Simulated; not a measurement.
FeCo (CsCl type, space group No. 221) at seven volumes, the unnamed program at the PBEsol level (PAW), scaled uniformly. One row is withheld.

```csv
V (Å³/atom),P (GPa)
9.991,25.55
10.320,15.34
10.650,6.95
10.979,0.00
11.308,-5.83
11.638,-10.93
11.967,?
```

Question: Fit the shown pressures and predict the withheld one.

Answer: P = (3/2)B₀(x^(7/2) − x^(5/2))[1 + (3/4)(B′ − 4)(x − 1)] with x = (V₀/V)^(2/3). Least squares on the six rows gives V₀ = 10.977 Å³/atom, B₀ = 214 GPa, B′ = 4.97. At V = 11.967, x = 0.9441 and P = -14.92 GPa. The run itself gave -15.27 GPa.

Space group Pm-3m (CsCl type). Symmetry was held in the PBEsol relaxation. Spin order of the final state: ferromagnetic, chosen from 5 collinear starts compared on coarse meshes (ties went to the first, and starts can fall back to one state), not a proven ground state. Textbook magnetic order: ferromagnetic.

Potentials: the earlier of the program's two PAW sets. The files were generated under PBE; for other functionals the program regenerates the frozen cores, and for LDA and PBEsol the local potential too.
